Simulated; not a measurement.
Consider the following.

CeS:
```yaml
crystal:
  lattice:
    - [0.00000, 2.84250, 2.84250]
    - [2.84250, 0.00000, 2.84250]
    - [2.84250, 2.84250, 0.00000]
  atoms:
    - { symbol: Ce, position: [0.00000, 0.00000, 0.00000] }
    - { symbol: S, position: [0.50000, 0.50000, 0.50000] }
```

This is the r²SCAN-relaxed structure.

Task: All from r²SCAN in a plane-wave PAW code, unless another level is named. Predict the electronic character.

Result: metallic (no gap).

Task: Next, the density of states at the Fermi level?

Result: 1.1 states/eV per atom (mean over ±0.08 eV).

Task: Predict the formation energy from the elements (no fitted shifts).

Result: -2.25 eV/atom.

Space group Fm-3m (rock salt). The first step of the workflow began from a Materials Project structure, measured or hypothetical; the Crystallography Open Database files this formula in space group No. 225, but the cells were not matched. Its standing as an ambient phase is unchecked. The cell was relaxed with r²SCAN under the symmetry of its start; its stability against distortions is not shown here. No spin polarisation was allowed. The 4f shell is in the valence. No Hubbard U is applied. The references are the lowest solids computed at this level, not always the standard phases. Scalar-relativistic: spin–orbit coupling is off unless named, which matters more the heavier the elements.

Potentials: the later of the program's two PAW sets.
